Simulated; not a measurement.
SnO2:
```yaml
crystal:
  lattice:
    - [3.12171, 0.00000, 0.00000]
    - [0.00000, 7.28780, 0.00000]
    - [0.00000, 0.00000, 32.00000]
  atoms:
    - { symbol: Sn, position: [0.00000, 0.00000, 0.50000] }
    - { symbol: Sn, position: [0.50000, 0.50000, 0.50000] }
    - { symbol: O, position: [0.50000, 0.00000, 0.54129] }
    - { symbol: O, position: [0.50000, 0.00000, 0.45871] }
    - { symbol: O, position: [0.00000, 0.32005, 0.50000] }
    - { symbol: O, position: [0.00000, 0.67995, 0.50000] }
```
The layer is periodic in x and y and isolated along z.

Relaxed with PBE. Special points in fractions of this cell's reciprocal vectors: Γ (0.000, 0.000, 0.000); X (0.500, 0.000, 0.000); S (0.500, 0.500, 0.000); Y (0.000, 0.500, 0.000).

**Question.** List the band energies nearest the Fermi level at these points for plane-wave PAW PBE.

**Answer.** In eV from the Fermi level; about four levels below and three above (degenerate sets whole), none deeper than 8.9 eV; points with the same levels are listed once.

```
k                    below           above
-  -----------------------  --------------
Γ  -0.73 -0.56 -0.40 -0.39  2.23 3.51 4.72
X  -3.07 -2.98 -0.82 -0.57  0.02 1.66 1.71
S  -2.81 -2.43 -0.94 -0.61  0.02 1.76 1.78
Y  -2.05 -0.72 -0.64 -0.40  0.20 2.25 3.09
```

Space group Pmmm. The layer was typed in or built on a layer type; whether it exists free-standing was not checked. Symmetry was held in the PBE relaxation; its stability against distortions is not shown here. Spin–orbit coupling is left out wherever it is not named.

Potentials: the later of the program's two PAW sets.
